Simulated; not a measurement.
Li6SI2O in space group Fm-3m (No. 225; Li on 24e, I on 8c, S on 4a, O on 4b) under volume change, plane-wave PAW PBE, atoms relaxed at each volume in a fixed cubic cell.

| V (Å³/atom) | E − E(relaxed) (meV/atom) | P (GPa) | gap on the k-mesh (eV) |
|---|---|---|---|
| 15.770 | 18.2 | 4.05 | 3.59 |
| 16.290 | 7.7 | 2.49 | 3.58 |
| 16.810 | 1.8 | 1.16 | 3.58 |
| 17.330 | 0.0 | 0.01 | 3.57 |
| 17.850 | 1.6 | -0.97 | 3.56 |
| 18.370 | 6.1 | -1.81 | 3.50 |
| 18.890 | 13.2 | -2.54 | 3.36 |

### Question
What does a third-order Birch–Murnaghan fit give for V₀, B₀ and B′?

### Answer
V₀ = 17.34 Å³/atom, B₀ = 35.2 GPa, B′ = 4.1.

### Question
Reading from the table, how does the gap respond to pressure near equilibrium, and does one slope describe the whole range?

### Answer
Near equilibrium it hardly moves: 3.56 eV at -0.97 GPa and 3.58 eV at 1.16 GPa. One slope doesn't describe the whole range: compression leaves the gap almost flat (3.59 eV at 4.05 GPa), while stronger expansion lowers it much faster, to 3.36 eV at -2.54 GPa. All gaps are those sampled on this mesh.

The start of the workflow was typed in or built on a structure type; neither database checked (COD, Materials Project) lists it. Whether it is the stable phase at ambient conditions was not checked. The PBE relaxation kept the symmetry of its start; its stability against distortions is not shown here. The volume moved by 23 % from the start of the relaxation. Spin–orbit coupling is left out wherever it is not named.

Potentials: the later of the program's two PAW sets.
